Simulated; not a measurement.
TiPbO₃:
```cif
data_O3PbTi
_chemical_formula_sum 'Ti1 Pb1 O3'
_space_group_name_H-M_alt 'P 1'
_space_group_IT_number 1
_cell_length_a 3.91959
_cell_length_b 3.91959
_cell_length_c 3.91959
_cell_angle_alpha 90.000
_cell_angle_beta 90.000
_cell_angle_gamma 90.000
loop_
_space_group_symop_operation_xyz
  'x, y, z'
loop_
_atom_site_label
_atom_site_type_symbol
_atom_site_fract_x
_atom_site_fract_y
_atom_site_fract_z
_atom_site_occupancy
Ti1 Ti 0.50000 0.50000 0.50000 1
Pb1 Pb 0.00000 0.00000 0.00000 1
O1 O 0.50000 0.00000 0.50000 1
O2 O 0.00000 0.50000 0.50000 1
O3 O 0.50000 0.50000 0.00000 1
```

Relaxed with PBEsol.

Q: Give the optical modes at the zone centre with their infrared activity from DFPT, PBEsol in a plane-wave PAW code.

A: Transverse frequencies, without the LO–TO term; a row sums one degenerate level.

```json
[
 {"ω (cm⁻¹)": "155i", "degeneracy": "3", "IR ((D/Å)²/amu)": "239.68", "activity": "IR", "symmetry": "T1u"},
 {"ω (cm⁻¹)": "106", "degeneracy": "3", "IR ((D/Å)²/amu)": "13.91", "activity": "IR", "symmetry": "T1u"},
 {"ω (cm⁻¹)": "228", "degeneracy": "3", "IR ((D/Å)²/amu)": "0.00", "activity": "IR-inactive", "symmetry": "T2u"},
 {"ω (cm⁻¹)": "485", "degeneracy": "3", "IR ((D/Å)²/amu)": "37.27", "activity": "IR", "symmetry": "T1u"}
]
```

Q: How high does the top mode go among those that the LO–TO term moves?

A: 664 cm⁻¹ for q along x.

Space group Pm-3m (cubic perovskite). This is a known high-temperature phase of the composition, computed here at zero pressure and temperature. The cell was relaxed with PBEsol under the symmetry of its start. At this level the phase is dynamically unstable (imaginary phonons). No spin polarisation was allowed. Spin–orbit coupling is left out wherever it is not named.

Potentials: the earlier of the program's two PAW sets. The files were generated under PBE; for other functionals the program regenerates the frozen cores, and for LDA and PBEsol the local potential too.
